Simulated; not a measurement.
## Computed properties of SiO2

SiO₂:
```
CELL_PARAMETERS angstrom
      5.08212     0.00000     0.00000
      0.00000     5.08212     0.00000
      0.00000     0.00000     7.09643
ATOMIC_POSITIONS crystal
  Si 0.70587 0.70587 0.50000
  Si 0.79413 0.20587 0.75000
  Si 0.29413 0.29413 0.00000
  Si 0.20587 0.79413 0.25000
  O  0.90596 0.75892 0.32546
  O  0.74108 0.40596 0.57546
  O  0.09404 0.24108 0.82546
  O  0.25892 0.59404 0.07546
  O  0.40596 0.74108 0.42454
  O  0.24108 0.09404 0.17454
  O  0.59404 0.25892 0.92454
  O  0.75892 0.90596 0.67454
```

Space group P4_12_12 (No. 92); conventional cell a = b = 5.082 Å, c = 7.096 Å, α = β = γ = 90.00°.

Method: the unnamed program at the PBE level (PAW). Structure relaxed to zero pressure with the same functional. Other levels are named where they apply.

**Cell and energy**

```
Property                                                      Result
-----------------------------------------------------  -------------
Volume per atom                                             15.27 Å³
Density                                                   2.18 g/cm³
Formation energy from the elements (no fitted shifts)  -2.77 eV/atom
```

**Electronic structure**

```
Property                                              Result
-----------------------  -----------------------------------
Band gap                                    5.52 eV (direct)
Valence-band maximum                                    at Γ
Conduction-band minimum                                 at Γ
Electron effective mass                  0.54 mₑ (isotropic)
Hole effective mass      1.6, 1.9, 1.9 mₑ (principal values)
```

**Mechanics**

```
Item                                  Result
----------------------------------  --------
Bulk modulus (Birch–Murnaghan fit)  157 kbar
Pressure derivative B′                   3.1
```

The cell was relaxed with PBE under the symmetry of its start. The references are the lowest solids computed at this level, not always the standard phases (solids in place of the gases).

Potentials: the earlier of the program's two PAW sets.
